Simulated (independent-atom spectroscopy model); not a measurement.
Simulated: specular X-ray reflectivity by Parratt recursion with Névot-Croce roughness and Henke factors; no beam divergence or background; θ is the grazing angle of incidence, not 2θ. Photon energy 8047.8 eV (λ = 1.5406 Å).

Task: A film of WS₂ lies on SiC (density 3.21 g/cm³, roughness 0.65 nm). What thickness, density and surface roughness give this curve?

(θ (°), log₁₀ R): (0.080, -0.01), (0.110, -0.02), (0.140, -0.03), (0.170, -0.03), (0.200, -0.04), (0.230, -0.05), (0.260, -0.07), (0.290, -0.10), (0.320, -0.16), (0.350, -0.45), (0.380, -0.79), (0.410, -1.07), (0.440, -1.49), (0.470, -1.30), (0.500, -1.67), (0.530, -2.04), (0.560, -1.75), (0.590, -1.90), (0.620, -2.43), (0.650, -2.30), (0.680, -2.14), (0.710, -2.40), (0.740, -2.87), (0.770, -2.61), (0.800, -2.49), (0.830, -2.77), (0.860, -3.20), (0.890, -2.92), (0.920, -2.80), (0.950, -3.05), (0.980, -3.48), (1.010, -3.24), (1.040, -3.09), (1.070, -3.29), (1.100, -3.72), (1.130, -3.56), (1.160, -3.36), (1.190, -3.50), (1.220, -3.90), (1.250, -3.88), (1.280, -3.64), (1.310, -3.70), (1.340, -4.05), (1.370, -4.18), (1.400, -3.92), (1.430, -3.90), (1.460, -4.18), (1.490, -4.45), (1.520, -4.21), (1.550, -4.12)

Result: The curve was made with thickness 33.6 nm, density 6.71 g/cm³ and roughness 0.49 nm. In a fit the fringe spacing fixes the thickness, the fringe contrast, and the critical angle where the film's is the higher one, the density, and the decay at high angle the roughness. Three successive clear minima on this grid, from 1.22° to 1.49°, give λ/(2Δsin θ) ≈ 33 nm without a refraction correction.
